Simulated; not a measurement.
Here is the system:

TeMo (rock salt, Fm-3m), a = b = c = 5.489 Å, α = β = γ = 90.00°; the cell used has 2 atoms.

This is the PBEsol-relaxed structure.

Problem. All from PBEsol (plane waves, PAW), unless another level is named. Estimate the electronic character.

Solution. metallic (no gap).

Problem. And the density of states at the Fermi level?

Solution. 1.2 states/eV per atom (mean over ±0.08 eV).

Problem. Predict the formation energy from the elements (no fitted shifts).

Solution. 0.88 eV/atom.

The start of the workflow was typed in or built on a structure type; neither database checked (COD, Materials Project) lists it. Whether it is the stable phase at ambient conditions was not checked. The PBEsol relaxation kept the symmetry of its start. At this level the phase is mechanically unstable. No spin polarisation was allowed. Its formation energy is positive at this level, so the cell may be metastable or incomplete. The references are the lowest solids computed at this level, not always the standard phases. Scalar-relativistic: spin–orbit coupling is off unless named, which matters more the heavier the elements.

Potentials: the earlier of the program's two PAW sets. The files were generated under PBE; for other functionals the program regenerates the frozen cores, and for LDA and PBEsol the local potential too.
